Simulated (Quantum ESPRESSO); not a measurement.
```yaml
crystal:
  lattice:
    - [2.12961, 1.22953, 6.48481]
    - [-2.12961, 1.22953, 6.48481]
    - [0.00000, -2.45906, 6.48481]
  atoms:
    - { symbol: Na, position: [0.50000, 0.50000, 0.50000] }
    - { symbol: La, position: [0.00000, 0.00000, 0.00000] }
    - { symbol: S, position: [0.74545, 0.74545, 0.74545] }
    - { symbol: S, position: [0.25455, 0.25455, 0.25455] }
```
The cell was made here from a computed Materials Project entry: strained by -2 % along the unique axis and by +1 % across it, atoms relaxed (PBE without dispersion, pw.x of a modified build of Quantum ESPRESSO, symmetry kept). The parent is NaLaS2 in R-3m; whether this form has been observed was not checked. Stability against distortions was not tested. The run has no spin polarisation.

A lattice sum over point charges, one formal value an element (Na +1, La +3, S -2), with no Sternheimer factor, costs far less than a self-consistent run. Taken along the main axis of each site's self-consistent tensor, it gives:

```json
[
 {"site": "La (atom 2)", "V along that axis, point charges (a.u.)": "-0.006"}
]
```

**Question.** How do the values of a PBE PAW density (pw.x of Quantum ESPRESSO, JTH datasets) with the all-electron reconstruction of Petrilli and co-workers compare?

**Answer.** 
| site | Vzz, PAW (a.u.) | PAW over point charges |
|---|---|---|
| La | 0.711 | -110 |
Along that axis the sign differs on La.  Cores are frozen. La had no test against all-electron runs. Spin–orbit coupling is left out, a limit on La.
